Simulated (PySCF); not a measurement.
## What different calculations give for C5H7Cl (SMILES CC(C)=C=CCl)

**Molecular properties.** Dipole moment: 2.49 D (PBE/def2-TZVP, PySCF) [1]. Dipole moment: 2.57 D (PBE0/def2-TZVP, PySCF) [1]. Highest occupied level: -5.94 eV (PBE/def2-TZVP, PySCF) [1]. Highest occupied level: -7.13 eV (PBE0/def2-TZVP, PySCF) [1]. Mean static polarisability: 81.2 bohr³ (PBE/def2-TZVP, PySCF) [1]. Mean static polarisability: 78.9 bohr³ (PBE0/def2-TZVP, PySCF) [1]. Orbital gap: 4.50 eV (PBE/def2-TZVP, PySCF) [1]. Orbital gap: 6.67 eV (PBE0/def2-TZVP, PySCF) [1].

[1] gas phase, geometry r2SCAN-D4/def2-SVP.

Each value carries the errors of the level beside it; levels differ from row to row.
